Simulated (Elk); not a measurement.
An Elk run on DyAu with settings drawn from a wide range, so not all are converged; totals and levels move with the basis, and no second program has checked them. Computed with DFT, LDA (Perdew-Zunger), all-electron APW+lo, Dirac cores, scalar-relativistic bands in Elk 11.2.3 with local patches. Elk's input is in atomic units.

Command: `OMP_NUM_THREADS=1 elk`

```
tasks
  0
  110
  115
  15

xctype
  2

rgkmax
  9

gmaxvr
  14

lmaxapw
  7

lmaxo
  7

lmaxi
  3

nrmtscf
  2.5

nempty
  4

epspot
  1e-07

epsengy
  1e-05

maxscl
  60

swidth
  0.001

stype
  3

lradstp
  4

mixtype
  3

hmaxvr
  6

reducebf
  0.5

spinpol
  .true.

tforce
  .true.

sppath
  './'

avec
  6.67288792475 0.00000000000 0.00000000000
  0.00000000000 6.67288792475 0.00000000000
  0.00000000000 0.00000000000 6.67288792475

atoms
  2
  'Dy.in'
  1
  0.500000000000 0.500000000000 0.500000000000   0.000 0.000 -2.000
  'Au.in'
  1
  0.000000000000 0.000000000000 0.000000000000   0.000 0.000 0.000

ngridk
  9 9 9
```

Muffin-tin radii in the species files: Dy 2.41, Au 2.41 bohr.

The cell comes from COD entry 1510119, which wasn't checked; take it as a given geometry. The listed cell was then made from it by scaling, straining or moving an atom.

What does the run give?

It refused before any iteration.
```
Error(init0): requested spin-polarised run with spin-unpolarised
 exchange-correlation functional
```

The Elk run behind this (2 atoms in its input) lasted 0.03 s of wall time on one thread (processor not recorded).
